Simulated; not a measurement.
LuIn3:
```yaml
crystal:
  lattice:
    - [4.61082, 0.00000, 0.00000]
    - [0.00000, 4.61082, 0.00000]
    - [0.00000, 0.00000, 4.61082]
  atoms:
    - { symbol: Lu, position: [0.00000, 0.00000, 0.00000] }
    - { symbol: In, position: [0.50000, 0.00000, 0.50000] }
    - { symbol: In, position: [0.00000, 0.50000, 0.50000] }
    - { symbol: In, position: [0.50000, 0.50000, 0.00000] }
```

Relaxed with PBE. Special points in fractions of this cell's reciprocal vectors: Γ (0.000, 0.000, 0.000); X (0.000, 0.500, 0.000); M (0.500, 0.500, 0.000); R (0.500, 0.500, 0.500).

Question: List the band energies nearest the Fermi level at these points for the unnamed program at the PBE level (PAW).

Answer: In eV from the Fermi level; about four levels below and three above (degenerate sets whole), none deeper than 8.9 eV; points with the same levels are listed once.

| k | below | above |
|---|---|---|
| Γ | -2.83 -2.83 -1.70 -1.70 -1.70 | 1.87 2.23 2.23 2.23 |
| X | -1.40 -1.40 -1.38 -0.94 | 1.26 1.26 1.27 |
| M | -5.39 -5.39 -4.17 -0.29 -0.29 | 1.25 1.90 2.06 |
| R | -3.69 -2.63 -2.63 -2.63 | 0.42 3.21 3.21 |

Space group Pm-3m (Cu3Au type). The workflow started from a Materials Project entry (that database holds measured and hypothetical structures alike); the Crystallography Open Database files this formula in space group No. 221, but the cells were not matched. Its standing as an ambient phase is unchecked. The cell was relaxed with PBE under the symmetry of its start; its stability against distortions is not shown here. Spin–orbit coupling is left out wherever it is not named.

Potentials: the later of the program's two PAW sets.
